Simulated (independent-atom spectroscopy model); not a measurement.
# Cr₂AgS₄: calculated X-ray and electron spectroscopy data

Density 4.336 g/cm³ (from a DFT-relaxed cell); formula mass 340 g/mol; mass fractions Cr 30.6 %, Ag 31.7 %, S 37.7 %.

**X-ray fluorescence.** Calculated with the Sherman equation for a thick sample under monochromatic light: primary fluorescence only, ideal detector. Only a fixed set of main lines is modelled (Kα, Kβ; from Sc Lℓ, Lη, Lα, Lβ1-4,6,15, Lγ1-3; from Gd Mα and Mβ, which are rough), and Siegbahn partners within 80 eV are merged at their weighted mean. Lines under 1 keV or 0.3 % are left out.

Conditions: 22.163 keV photons, incidence 45°, take-off 45° from the surface.

```csv
energy (keV),assignment,relative intensity,depth (μm)
2.307,"S Kα1,2",5.7,2.4
2.464,"S Kβ1,3",0.41,2.8
2.984,"Ag Lα1,2",3.8,2.0
3.151,Ag Lβ1,1.6,2.3
3.223,"Ag Lβ3,4",1.1,2.4
3.348,"Ag Lβ2,15",0.46,2.6
5.412,"Cr Kα1,2",100.0,4.9
5.947,"Cr Kβ1,3",16.4,6.2
```

The depth is the 1/e sampling depth of each line in this geometry.

**Photoelectron survey.** Simulated survey. Each area is atoms × Dirac-Hartree-Slater cross section × dipole angular factor (unpolarised light) × TPP-2M mean free path, with flat transmission and tabulated elemental binding energies, so there are no chemical shifts. The TPP-2M gap parameter is set to 0, which shortens the paths if the solid is an insulator. Listed are full shells bound by more than 14 eV, with kinetic energy above 150 eV and area above 1 % of the strongest (a doublet is listed only if both partners pass the cuts on binding and kinetic energy, and then whole if its stronger partner passes 1 %); Auger lines and the 2s levels of N, O and F are left out, and shallow levels are bands in real solids.

Conditions: photon energy 1486.7 eV, 45° between source and analyser.

| binding energy (eV) | assignment | relative intensity |
| --- | --- | --- |
| 42.2 | Cr 3p | 21.9 |
| 58.3 | Ag 4p3/2 | 12.2 |
| 63.7 | Ag 4p1/2 | 6.3 |
| 74.1 | Cr 3s | 10.1 |
| 97.0 | Ag 4s | 5.4 |
| 162.5 | S 2p3/2 | 40.2 |
| 163.6 | S 2p1/2 | 20.5 |
| 230.9 | S 2s | 44.4 |
| 368.3 | Ag 3d5/2 | 83.5 |
| 374.0 | Ag 3d3/2 | 57.3 |
| 573.0 | Ag 3p3/2 | 52.5 |
| 574.1 | Cr 2p3/2 | 100.0 |
| 583.8 | Cr 2p1/2 | 51.5 |
| 603.8 | Ag 3p1/2 | 25.6 |
| 696.0 | Cr 2s | 43.2 |
| 719.0 | Ag 3s | 16.0 |
